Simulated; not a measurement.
KNbO$_{3}$:
```
CELL_PARAMETERS angstrom
      3.98651     0.00000     0.00000
      0.00000     3.98651     0.00000
      0.00000     0.00000     3.98651
ATOMIC_POSITIONS crystal
  K  0.00000 0.00000 0.00000
  Nb 0.50000 0.50000 0.50000
  O  0.00000 0.50000 0.50000
  O  0.50000 0.50000 0.00000
  O  0.50000 0.00000 0.50000
```

Relaxed with PBEsol. Special points in fractions of this cell's reciprocal vectors: Γ (0.000, 0.000, 0.000); X (0.000, 0.500, 0.000); M (0.500, 0.500, 0.000); R (0.500, 0.500, 0.500).

Problem. List the band energies nearest the valence-band maximum at these points for PBEsol with spin–orbit coupling (plane waves, PAW).

Solution. In eV from the valence-band maximum; about four levels below and three above (degenerate sets whole), none deeper than 8.9 eV; points with the same levels are listed once.

| k | below | above |
|---|---|---|
| Γ | -0.63 -0.63 -0.63 -0.63 | 1.48 1.48 1.48 1.48 |
| X | -0.90 -0.90 -0.82 -0.82 | 1.64 1.64 4.20 4.20 |
| M | -1.45 -1.45 -0.05 -0.05 | 4.23 4.23 4.30 4.30 |
| R | 0.00 0.00 0.00 0.00 | 5.41 5.41 5.41 5.41 |

Space group Pm-3m (cubic perovskite). This is a known high-temperature phase of the composition, computed here at zero pressure and temperature. The PBEsol relaxation kept the symmetry of its start; whether a distortion lowers the energy is not shown. The run is not spin-polarised.

Potentials: the later of the program's two PAW sets.
